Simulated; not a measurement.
## Sensitivity of the gradients in SiO2 with Sb replacing Si to the input

This input was run with an electronic-structure code:

```yaml
crystal:
  lattice:
    - [-7.37454, 4.2576926541, 5.4084]
    - [7.37454, -4.2576926541, 5.4084]
    - [2.45818, 4.2576926541, -5.4084]
  atoms:
    - { symbol: Sb, position: [0.3505093543, 0.5562961749, 0.2637083548], spin: 1.0 }
    - { symbol: Si, position: [0.8168378255, 0.0509189237, 0.2095910017] }
    - { symbol: Si, position: [0.8374244007, 0.57040347, 0.7419222734] }
    - { symbol: Si, position: [0.3385889419, 0.0711957654, 0.7349017099] }
    - { symbol: Si, position: [0.3989093573, 0.1738799285, 0.2375860169] }
    - { symbol: Si, position: [0.9262631552, 0.6804169598, 0.2491710207] }
    - { symbol: Si, position: [0.8816334555, 0.1474449674, 0.7072231433] }
    - { symbol: Si, position: [0.3788707702, 0.6623527028, 0.7386079608] }
    - { symbol: Si, position: [0.2544704926, 0.2635306081, 0.5229634164] }
    - { symbol: Si, position: [0.7898878017, 0.7713440213, 0.5326156651] }
    - { symbol: Si, position: [0.7750605342, 0.273794744, 0.03995737] }
    - { symbol: Si, position: [0.2708378755, 0.7811779246, 0.0653607692] }
    - { symbol: O, position: [0.5542650286, 0.5682689851, 0.2636960879] }
    - { symbol: O, position: [0.0125081855, 0.0828632614, 0.3134035017] }
    - { symbol: O, position: [0.0298558545, 0.5966617212, 0.8580486191] }
    - { symbol: O, position: [0.5372214509, 0.1111312955, 0.8557971019] }
    - { symbol: O, position: [0.2322680597, 0.5699259968, 0.4292172993] }
    - { symbol: O, position: [0.7700871764, 0.0619603715, 0.4022272851] }
    - { symbol: O, position: [0.7993065719, 0.5972673411, 0.9451081401] }
    - { symbol: O, position: [0.2971378756, 0.0914598515, 0.9353008514] }
    - { symbol: O, position: [0.3352353798, 0.4823358981, 0.7266372626] }
    - { symbol: O, position: [0.8280131385, 0.9684533474, 0.7045757579] }
    - { symbol: O, position: [0.8628432286, 0.4969514178, 0.2353187903] }
    - { symbol: O, position: [0.3403417, 0.99711313, 0.2385359266] }
    - { symbol: O, position: [0.3167015133, 0.2632161853, 0.3449384142] }
    - { symbol: O, position: [0.8877274459, 0.802384811, 0.4064301371] }
    - { symbol: O, position: [0.816226401, 0.2449159694, 0.839033801] }
    - { symbol: O, position: [0.3268947873, 0.7697289168, 0.8838391092] }
    - { symbol: O, position: [0.6407720898, 0.3487253522, 0.4418441643] }
    - { symbol: O, position: [0.1653264095, 0.8457980391, 0.4351661263] }
    - { symbol: O, position: [0.1199664691, 0.316238612, 0.8826604692] }
    - { symbol: O, position: [0.6170650906, 0.8299149182, 0.9028523849] }
    - { symbol: O, position: [0.885370434, 0.7441033896, 0.736650434] }
    - { symbol: O, position: [0.361464909, 0.2295056519, 0.7064590688] }
    - { symbol: O, position: [0.3908717131, 0.7641894771, 0.2662783883] }
    - { symbol: O, position: [0.8677762631, 0.231649029, 0.2216223977] }
magnetization:
  spin_polarized: true
kpoints:
  mp_grid: { grid: [3, 3, 4] }
scf:
  occupations: { method: fermi_dirac, width: 0.01 }
  initial_density: { chi_scale: 0.3 }
hamiltonian:
  xc: pbe
  pseudopotentials: { kind: paw }
output:
  forces: true
  stress: true
  populations: true
  efg:
    quadrupole_moments_barn: { Sb: -0.543, O: -0.02558 }
    contact_densities: true
```

It converged. Of its output the block on the nuclei alone is shown, without the SCF iterations, energies, forces and stress (one atom of each set, the first 14 sets):

```
--- PAW observables at the nuclei: V_zz in 10²¹ V/m², potentials from the cell's mean, atoms counted from 1 ---
  atom   1  Sb V_zz =   +11.611013   η = 0.4016   by run symmetry: allowed   C_q = -152.4489 MHz
            electrostatic potential = -8402.948498 V   contact ρ = 1350078.839839 e/Å³   contact ρ_s (e/Å³): all electrons +62.508445, valence +60.973692
  atom   2  Si V_zz =    +0.938637   η = 0.8966   by run symmetry: allowed
            electrostatic potential = -1355.420974 V   contact ρ = 12801.459732 e/Å³   contact ρ_s (e/Å³): all electrons +0.009926, valence +0.009957
  atom   3  Si V_zz =    +0.950458   η = 0.6471   by run symmetry: allowed
            electrostatic potential = -1355.531074 V   contact ρ = 12801.525112 e/Å³   contact ρ_s (e/Å³): all electrons +0.001331, valence +0.001314
  atom   4  Si V_zz =    -0.697765   η = 0.8685   by run symmetry: allowed
            electrostatic potential = -1355.585831 V   contact ρ = 12801.381813 e/Å³   contact ρ_s (e/Å³): all electrons +0.000416, valence +0.000418
  atom   5  Si V_zz =    +0.851519   η = 0.2189   by run symmetry: allowed
            electrostatic potential = -1355.338777 V   contact ρ = 12801.416585 e/Å³   contact ρ_s (e/Å³): all electrons +0.007480, valence +0.007542
  atom   6  Si V_zz =    -1.145827   η = 0.4392   by run symmetry: allowed
            electrostatic potential = -1355.741521 V   contact ρ = 12801.784277 e/Å³   contact ρ_s (e/Å³): all electrons -0.004747, valence -0.004683
  atom   7  Si V_zz =    +0.979684   η = 0.8753   by run symmetry: allowed
            electrostatic potential = -1355.536460 V   contact ρ = 12801.714243 e/Å³   contact ρ_s (e/Å³): all electrons +0.036152, valence +0.036462
  atom   8  Si V_zz =    +1.266732   η = 0.6378   by run symmetry: allowed
            electrostatic potential = -1355.748700 V   contact ρ = 12802.036970 e/Å³   contact ρ_s (e/Å³): all electrons -0.060349, valence -0.059771
  atom   9  Si V_zz =    +0.849288   η = 0.7110   by run symmetry: allowed
            electrostatic potential = -1355.354048 V   contact ρ = 12801.397038 e/Å³   contact ρ_s (e/Å³): all electrons +0.005295, valence +0.005327
  atom  10  Si V_zz =    +0.579608   η = 0.1491   by run symmetry: allowed
            electrostatic potential = -1355.826945 V   contact ρ = 12802.100053 e/Å³   contact ρ_s (e/Å³): all electrons -0.040437, valence -0.039513
  atom  11  Si V_zz =    +0.795551   η = 0.8247   by run symmetry: allowed
            electrostatic potential = -1355.583258 V   contact ρ = 12801.334967 e/Å³   contact ρ_s (e/Å³): all electrons -0.000384, valence -0.000401
  atom  12  Si V_zz =    -0.994972   η = 0.7125   by run symmetry: allowed
            electrostatic potential = -1355.723891 V   contact ρ = 12801.709491 e/Å³   contact ρ_s (e/Å³): all electrons +0.159954, valence +0.159996
  atom  13  O  V_zz =    +7.893579   η = 0.9388   by run symmetry: allowed   C_q = -4.8823 MHz
            electrostatic potential = -620.268233 V   contact ρ = 2158.468251 e/Å³   contact ρ_s (e/Å³): all electrons +1.045541, valence +1.376361
  atom  14  O  V_zz =    +9.727887   η = 0.2426   by run symmetry: allowed   C_q = -6.0169 MHz
            electrostatic potential = -619.954727 V   contact ρ = 2153.885426 e/Å³   contact ρ_s (e/Å³): all electrons +0.004027, valence +0.004296
```

**Question.** Can these gradients be trusted, and how do they compare with a run on standard settings?

**Answer.** They agree with the standard run. Against the standard input the change is `scf.initial_density.chi_scale`: not typed → 0.3. A site carries the number of its first atom; V_zz in 10²¹ V/m².

```
site  atom  V_zz standard  η standard  V_zz here  η here
  Sb     1          11.61        0.40      11.61    0.40
 Si7     7           0.98        0.88       0.98    0.88
Si10    10           0.58        0.15       0.58    0.15
Si12    12          -0.99        0.71      -0.99    0.71
 O13    13           7.89        0.94       7.89    0.94
 O16    16           9.16        0.24       9.16    0.24
 O17    17          -8.23        0.77      -8.23    0.77
 O24    24           9.53        0.19       9.53    0.19
 O27    27           9.62        0.26       9.62    0.26
 O31    31          10.35        0.40      10.35    0.40
 O33    33           9.21        0.18       9.21    0.18
 O35    35          10.82        0.44      10.82    0.44
```

All printed values agree. The table leaves out 24 of the 36 sites, with |V_zz| up to 10.10; their tensors move by 0.01 at most along any direction. Mixing, solver and start steer the path to self-consistency, not the state that is reached here.

On the reference run: The defect repeats with the cell of 36 atoms, so it feels its images: sites between two images don't show the values beside a lone defect, and zeros or small values of η there can come from the images' arrangement. O and Si carry a gradient in the pure host already, so the values there aren't the defect's effect alone. The centre was started off its lattice site, so that it could distort. Without spin–orbit coupling (the program notes it for Sb) the gradients can shift by some per cent, and by up to a factor of two, as the program warns. With these PAW files V_zz is typically within 2 to 3 % of all-electron values, but misses above 10 % occur on Sb. With a gap of 0.6 eV on this mesh, small gradients can still move by 0.1 × 10²¹ V/m² or more as the k-mesh gets denser. The run lost most of its start moments on Sb; a state with other moments may lie lower.

Of two timed runs behind this (inputs of 36 atoms), the shorter took 4.2 min of wall time and the longer 20 min, on 4 threads of Arm Neoverse V1. Launch command: `dft run input.yaml --threads 4 --pin off --max-ram 10240MiB --backend cpu --events-out ev --progress --plain --runs-dir out`. The machines were shared, so the times are rough. The program was a development build.
